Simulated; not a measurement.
NbO3 (ReO3 type), relaxed with PBE (plane waves, PAW): a = b = c = 3.951 Å, α = β = γ = 90.00°.

```
Item                                                Value
--------------------------------  -----------------------
ΔH_f (eV/atom)                                      -2.03
B₀ by P(V) fit (GPa)                                  170
spin order, net moment (μB/atom)  ferrimagnetic; net 0.14
```

**Question.** The same phase is relaxed and computed with PBEsol in the same code. What are the cell and these values now?

**Answer.** a = b = c = 3.9237 Å, α = β = γ = 90.00°.

* **ΔH_f (eV/atom)**: -2.02
* **B₀ by P(V) fit (GPa)**: 182
* **spin order, net moment (μB/atom)**: ferrimagnetic; net 0.22

Spin orders computed, not proven ground states: NbO3, ReO3 type with PBE ferrimagnetic; NbO3, ReO3 type with PBEsol ferrimagnetic. Typed or built starts, not in the databases checked: NbO3, ReO3 type. All cells were relaxed under the symmetry of their starts (and spin orders); stability against distortions was not tested throughout. Spin–orbit coupling is left out wherever it is not named.

Potentials: the later of the program's two PAW sets.

The program is a plane-wave DFT code.

Formation energies count from the lowest solids of the elements computed at the same level, not from gases.
